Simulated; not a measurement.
Hf2O3 in space group P-4m2 (No. 115; Hf on 2g, O on 1a, O on 1b, O on 1d), PBEsol (plane waves, PAW), all energies at zero smearing, with the estimated change up to a 700 eV cutoff added, with one set of potentials and settings (totals compare only within such a set). Cell of 5 atoms (2 Hf, 3 O): -32887.233 eV.

| element | reference phase | E (eV/atom) |
|---|---|---|
| Hf | P6_3/mmc, 2 atoms in the cell | -15598.8041 |
| O | C2/m, 4 atoms in the cell, spin-polarised | -558.3609 |

Formation energy per atom, worked out: (-32887.233 − 2×(-15598.8041) − 3×(-558.3609))/5 = -2.908 eV/atom (-281 kJ per mol of atoms), at 0 K, without zero-point energy or fitted corrections.

The start of the workflow was typed in or built on a structure type; neither database checked (COD, Materials Project) lists it. Its standing as an ambient phase is unchecked. Symmetry was held in the PBEsol relaxation; whether a distortion lowers the energy is not shown. The run is not spin-polarised. The references are the lowest solids computed at this level, not always the standard phases (solids in place of the gases). Spin–orbit coupling is left out wherever it is not named.

Potentials: the earlier of the program's two PAW sets. The files were generated under PBE; for other functionals the program regenerates the frozen cores, and for LDA and PBEsol the local potential too.
